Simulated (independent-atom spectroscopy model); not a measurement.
X-ray reflectivity of Ta / GaAs

Model calculation of the specular X-ray reflectivity by Parratt recursion with Névot-Croce roughness and Henke factors; no beam divergence or background; θ is the grazing angle of incidence, not 2θ. Photon energy 6930.3 eV; layers from the top.

```csv
layer,density (g/cm³),thickness (nm),roughness of its top (nm)
Ta,14.87,2.45,0.24
GaAs,5.32,substrate,0.14
```

(θ (°), log₁₀ R): (0.100, -0.02), (0.150, -0.03), (0.200, -0.04), (0.250, -0.05), (0.300, -0.07), (0.350, -0.13), (0.400, -0.45), (0.450, -0.64), (0.500, -0.78), (0.550, -0.89), (0.600, -1.00), (0.650, -1.10), (0.700, -1.19), (0.750, -1.28), (0.800, -1.37), (0.850, -1.45), (0.900, -1.53), (0.950, -1.62), (1.000, -1.70), (1.050, -1.78), (1.100, -1.86), (1.150, -1.95), (1.200, -2.03), (1.250, -2.12), (1.300, -2.21), (1.350, -2.30), (1.400, -2.39), (1.450, -2.49), (1.500, -2.59), (1.550, -2.69), (1.600, -2.80), (1.650, -2.92), (1.700, -3.04), (1.750, -3.17), (1.800, -3.31), (1.850, -3.46), (1.900, -3.62), (1.950, -3.80), (2.000, -4.00), (2.050, -4.21)

The reflectivity stays below one half from 0.4° on. Away from its ends the grid shows no minima deeper than 0.02 in log₁₀ R, and log₁₀ R is -4.2 at 2.05°.
